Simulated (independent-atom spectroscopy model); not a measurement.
# YbH₃: microprobe k-ratios

Material: YbH₃, density 8.27 g/cm³ (from a DFT-relaxed cell). k-ratios are calculated against notional pure-element standards by Monte Carlo with 8000 tracks; absorption is included, secondary fluorescence is not, and H to Be give no line.

Input settings:

```yaml
task: "epma"
elements: ["Yb", "H"]
counts: [1, 3]
density: 8.27   # g/cm^3
beam_energy: 20.0   # keV
take_off_angle: 52.5   # deg
```

Beam 20 keV at normal incidence, take-off angle 52.5°.

```
 line  mass share (%)  k-ratio  k / mass fraction  escaping fraction  mean depth (nm)
Yb Lα            98.3    0.941               0.96               0.96              260
```

Run: 0.44 s of CPU time on 1 thread of Intel(R) Xeon(R) Processor @ 2.60GHz (shared host), peak memory 0.87 GiB. The time includes the standards where they had not yet been cached.
